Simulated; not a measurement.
A starting guess for Zr4Rh2O:

```yaml
crystal:
  lattice:
    - [0.00000, 6.23450, 6.23450]
    - [6.23450, 0.00000, 6.23450]
    - [6.23450, 6.23450, 0.00000]
  atoms:
    - { symbol: Zr, position: [0.12500, 0.62500, 0.62500] }
    - { symbol: Zr, position: [0.62500, 0.62500, 0.12500] }
    - { symbol: Zr, position: [0.62500, 0.12500, 0.62500] }
    - { symbol: Zr, position: [0.62500, 0.62500, 0.62500] }
    - { symbol: Zr, position: [0.81714, 0.81714, 0.18286] }
    - { symbol: Zr, position: [0.06714, 0.06714, 0.43286] }
    - { symbol: Zr, position: [0.18286, 0.18286, 0.81714] }
    - { symbol: Zr, position: [0.43286, 0.43286, 0.06714] }
    - { symbol: Zr, position: [0.18286, 0.81714, 0.81714] }
    - { symbol: Zr, position: [0.43286, 0.06714, 0.06714] }
    - { symbol: Zr, position: [0.81714, 0.18286, 0.18286] }
    - { symbol: Zr, position: [0.06714, 0.43286, 0.43286] }
    - { symbol: Zr, position: [0.81714, 0.18286, 0.81714] }
    - { symbol: Zr, position: [0.06714, 0.43286, 0.06714] }
    - { symbol: Zr, position: [0.18286, 0.81714, 0.18286] }
    - { symbol: Zr, position: [0.43286, 0.06714, 0.43286] }
    - { symbol: Rh, position: [0.77375, 0.40875, 0.40875], spin: 1.0 }
    - { symbol: Rh, position: [0.84125, 0.84125, 0.47625], spin: 1.0 }
    - { symbol: Rh, position: [0.40875, 0.77375, 0.40875], spin: 1.0 }
    - { symbol: Rh, position: [0.84125, 0.84125, 0.84125], spin: 1.0 }
    - { symbol: Rh, position: [0.40875, 0.40875, 0.40875], spin: 1.0 }
    - { symbol: Rh, position: [0.84125, 0.47625, 0.84125], spin: 1.0 }
    - { symbol: Rh, position: [0.40875, 0.40875, 0.77375], spin: 1.0 }
    - { symbol: Rh, position: [0.47625, 0.84125, 0.84125], spin: 1.0 }
    - { symbol: O, position: [0.62500, 0.12500, 0.12500] }
    - { symbol: O, position: [0.12500, 0.12500, 0.62500] }
    - { symbol: O, position: [0.12500, 0.62500, 0.12500] }
    - { symbol: O, position: [0.12500, 0.12500, 0.12500] }
```

Task: What pressure and largest force component does r²SCAN in a plane-wave PAW code find here?

Result: -2.6 GPa and 0.37 eV/Å.

Task: Cell and atoms are relaxed under the start's symmetry. What changes?

Result: The volume shrinks by 1.1 % and the energy changes by -10 meV/atom; space group Fd-3m. Structure at the end of this first relaxation, on a coarse k-mesh:
```yaml
crystal:
  lattice:
    - [0.00000, 6.21071, 6.21071]
    - [6.21071, 0.00000, 6.21071]
    - [6.21071, 6.21071, 0.00000]
  atoms:
    - { symbol: Zr, position: [0.12500, 0.62500, 0.62500] }
    - { symbol: Zr, position: [0.62500, 0.62500, 0.12500] }
    - { symbol: Zr, position: [0.62500, 0.12500, 0.62500] }
    - { symbol: Zr, position: [0.62500, 0.62500, 0.62500] }
    - { symbol: Zr, position: [0.81626, 0.81626, 0.18374] }
    - { symbol: Zr, position: [0.06626, 0.06626, 0.43374] }
    - { symbol: Zr, position: [0.18374, 0.18374, 0.81626] }
    - { symbol: Zr, position: [0.43374, 0.43374, 0.06626] }
    - { symbol: Zr, position: [0.18374, 0.81626, 0.81626] }
    - { symbol: Zr, position: [0.43374, 0.06626, 0.06626] }
    - { symbol: Zr, position: [0.81626, 0.18374, 0.18374] }
    - { symbol: Zr, position: [0.06626, 0.43374, 0.43374] }
    - { symbol: Zr, position: [0.81626, 0.18374, 0.81626] }
    - { symbol: Zr, position: [0.06626, 0.43374, 0.06626] }
    - { symbol: Zr, position: [0.18374, 0.81626, 0.18374] }
    - { symbol: Zr, position: [0.43374, 0.06626, 0.43374] }
    - { symbol: Rh, position: [0.78482, 0.40506, 0.40506] }
    - { symbol: Rh, position: [0.84494, 0.84494, 0.46518] }
    - { symbol: Rh, position: [0.40506, 0.78482, 0.40506] }
    - { symbol: Rh, position: [0.84494, 0.84494, 0.84494] }
    - { symbol: Rh, position: [0.40506, 0.40506, 0.40506] }
    - { symbol: Rh, position: [0.84494, 0.46518, 0.84494] }
    - { symbol: Rh, position: [0.40506, 0.40506, 0.78482] }
    - { symbol: Rh, position: [0.46518, 0.84494, 0.84494] }
    - { symbol: O, position: [0.62500, 0.12500, 0.12500] }
    - { symbol: O, position: [0.12500, 0.12500, 0.62500] }
    - { symbol: O, position: [0.12500, 0.62500, 0.12500] }
    - { symbol: O, position: [0.12500, 0.12500, 0.12500] }
```

The start of the workflow was typed in or built on a structure type; neither database checked (COD, Materials Project) lists it. Its standing as an ambient phase is unchecked. The r²SCAN relaxation kept the symmetry of its start; whether a distortion lowers the energy is not shown. The workflow began spin-polarised and lost its moments.

Potentials: the later of the program's two PAW sets.
